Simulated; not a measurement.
GaN (P6_3mc), relaxed with PBE (plane waves, PAW): a = 3.217 Å, b = 3.217 Å, c = 10.495 Å, α = 90.00°, β = 90.00°, γ = 120.00°.

gap (eV): 1.62
ΔH_f (eV/atom): -0.43
B₀ by P(V) fit (GPa): 172
electron conductivity mass (mₑ): 0.15

Q: The same phase is relaxed and computed with r²SCAN in the same code. What are the cell and these values now?

A: a = b = 3.1816 Å, c = 10.3775 Å, α = β = 90.00°, γ = 120.00°.

gap (eV): 2.26
ΔH_f (eV/atom): -0.64
B₀ by P(V) fit (GPa): 196
electron conductivity mass (mₑ): 0.17

Built on a structure type that need not be the filed one of that space group: GaN, P6_3mc (Ga on 2a, N on 2a, Ga on 2b, N on 2b). Not the usual ambient phase: GaN, P6_3mc (Ga on 2a, N on 2a, Ga on 2b, N on 2b). All cells were relaxed under the symmetry of their starts (and spin orders); stability against distortions was not tested throughout. Spin–orbit coupling is left out wherever it is not named.

Potentials: the later of the program's two PAW sets.

The program is a plane-wave DFT code.

Formation energies count from the lowest solids of the elements computed at the same level, not from gases.
